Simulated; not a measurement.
Data:

CdTe:
```cif
data_CdTe
_chemical_formula_sum 'Cd1 Te1'
_space_group_name_H-M_alt 'P 1'
_space_group_IT_number 1
_cell_length_a 3.78615
_cell_length_b 3.78615
_cell_length_c 3.78615
_cell_angle_alpha 90.000
_cell_angle_beta 90.000
_cell_angle_gamma 90.000
loop_
_space_group_symop_operation_xyz
  'x, y, z'
loop_
_atom_site_label
_atom_site_type_symbol
_atom_site_fract_x
_atom_site_fract_y
_atom_site_fract_z
_atom_site_occupancy
Cd1 Cd 0.00000 0.00000 0.00000 1
Te1 Te 0.50000 0.50000 0.50000 1
```

This is the PBE-relaxed structure.

**Question.** All from PBE (plane waves, PAW), unless another level is named. Give the electronic character.

**Answer.** metallic (no gap).

**Question.** Next, the density of states at the Fermi level?

**Answer.** 0.79 states/eV per atom (mean over ±0.08 eV).

**Question.** Next, the formation energy from the elements (no fitted shifts)?

**Answer.** 76 meV/atom.

**Question.** What about the gap with spin–orbit coupling?

**Answer.** none (metallic).

Space group Pm-3m (CsCl type). The start of the workflow was typed in or built on a structure type; neither database checked (COD, Materials Project) lists it. It is not the phase usual at ambient conditions (space group No. 216). The cell was relaxed with PBE under the symmetry of its start; whether a distortion lowers the energy is not shown. The volume moved by 18 % from the start of the relaxation. The references are the lowest solids computed at this level, not always the standard phases. Scalar-relativistic: spin–orbit coupling is off unless named, which matters more the heavier the elements.

Potentials: the earlier of the program's two PAW sets.
